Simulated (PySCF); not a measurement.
CH4OZn (SMILES [CH3][Zn][OH]): properties at several levels of theory

**Molecular properties.** Highest occupied level: -9.60 eV (CAM-B3LYP/def2-TZVPD, PySCF) [1]. Highest occupied level: -6.45 eV (PBE/def2-TZVPD, PySCF) [1]. Highest occupied level: -10.62 eV (ωB97X/def2-TZVPD, PySCF) [2]. Orbital gap: 9.71 eV (CAM-B3LYP/def2-TZVPD, PySCF) [1]. Orbital gap: 5.19 eV (PBE/def2-TZVPD, PySCF) [1]. Orbital gap: 11.73 eV (ωB97X/def2-TZVPD, PySCF) [2].

[1] gas phase, geometry PBE0-D3(BJ)/def2-TZVP. [2] gas phase, geometry r2SCAN-D4/def2-TZVP, which is not a minimum and differs from that of [1].

Read each number with its level of theory.
